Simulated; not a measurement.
NiSb:
```
NiSb
1.0
    3.21223     0.00000     0.00000
    0.00000     3.21223     0.00000
    0.00000     0.00000     3.21223
Ni Sb
1 1
Direct
  0.00000   0.00000   0.00000
  0.50000   0.50000   0.50000
```

Relaxed with PBEsol. Special points in fractions of this cell's reciprocal vectors: Γ (0.000, 0.000, 0.000); X (0.000, 0.500, 0.000); M (0.500, 0.500, 0.000); R (0.500, 0.500, 0.500).

### Question
List the band energies nearest the Fermi level at these points for plane-wave PAW PBEsol.

### Answer
In eV from the Fermi level; about four levels below and three above (degenerate sets whole), none deeper than 8.9 eV; points with the same levels are listed once.

| k | below | above |
|---|---|---|
| Γ | -2.48 -2.48 -1.39 -1.39 -1.39 | 0.93 0.93 0.93 |
| X | -2.26 -2.26 -2.25 -1.38 -0.92 | 4.72 4.72 7.54 |
| M | -1.72 -1.72 -0.99 -0.58 | 0.33 5.17 9.79 9.79 |
| R | -4.75 -4.75 -4.75 -0.97 -0.97 | 1.20 1.20 1.20 |

Space group Pm-3m (CsCl type). A made-up cell: these elements were put on the sites of a structure type; neither database checked (COD, Materials Project) lists it. COD files the formula under space group No. 194, so this cell is another polymorph or a model. Whether it is the stable phase at ambient conditions was not checked. Symmetry was held in the PBEsol relaxation; of distortions, only those at the zone centre were tested. The workflow began spin-polarised and lost its moments. Spin–orbit coupling is left out wherever it is not named.

Potentials: the earlier of the program's two PAW sets. The files were generated under PBE; for other functionals the program regenerates the frozen cores, and for LDA and PBEsol the local potential too.
